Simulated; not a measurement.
BaF2:
```
CELL_PARAMETERS angstrom
      0.00000     3.02188     3.02188
      3.02188     0.00000     3.02188
      3.02188     3.02188     0.00000
ATOMIC_POSITIONS crystal
  Ba 0.00000 0.00000 0.00000
  F  0.25000 0.25000 0.25000
  F  0.75000 0.75000 0.75000
```

Relaxed with LDA.

Q: Give the optical modes at the zone centre with their infrared and Raman activity from DFPT, plane-wave PAW LDA.

A: Transverse frequencies, without the LO–TO term; a row sums one degenerate level.

| ω (cm⁻¹) | degeneracy | IR ((D/Å)²/amu) | Raman (Å⁴/amu) | activity | symmetry |
|---|---|---|---|---|---|
| 200 | 3 | 16.20 | 0 | IR | T1u |
| 255 | 3 | 0.00 | 7.3 | Raman | T2g |

Q: How high does the top mode go among those that the LO–TO term moves?

A: 353 cm⁻¹ for q along x.

Space group Fm-3m (fluorite). Symmetry was held in the LDA relaxation; phonons on a q-mesh show no instability. Scalar-relativistic: spin–orbit coupling is off unless named, which matters more the heavier the elements.

Potentials: the earlier of the program's two PAW sets. The files were generated under PBE; for other functionals the program regenerates the frozen cores, and for LDA and PBEsol the local potential too.
